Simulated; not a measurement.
Task: Each is relaxed and computed with PBE (plane waves, PAW). Which alone has a direct gap?
A. CaO, P4/nmm (Ca on 2c, O on 2a)
B. SrTiO3, cubic perovskite
C. BaTiO3, P4mm (Ba on 1b, Ti on 1a, O on 2c, O on 1a)
D. CaTiO3, R-3c (Ca on 6a, Ti on 6b, O on 18e)

Result: D, CaTiO3, R-3c (Ca on 6a, Ti on 6b, O on 18e). CaTiO3: gap 2.34 eV (direct); CaO: gap 2.57 eV (indirect); BaTiO3: gap 1.85 eV (indirect); SrTiO3: gap 1.85 eV (indirect). Typed or built starts, not in the databases checked: CaTiO3, R-3c (Ca on 6a, Ti on 6b, O on 18e); CaO, P4/nmm (Ca on 2c, O on 2a). Not the usual ambient phase: CaTiO3, R-3c (the ambient phase is orthorhombic, Pnma); CaO, P4/nmm (Ca on 2c, O on 2a). Began spin-polarised and lost the moments: CaTiO3, R-3c (Ca on 6a, Ti on 6b, O on 18e). All cells were relaxed under the symmetry of their starts (and spin orders); stability against distortions was not tested throughout. Rows with no word on spin ran without spin polarisation. Spin–orbit coupling is left out wherever it is not named.

Potentials: the earlier of the program's two PAW sets.
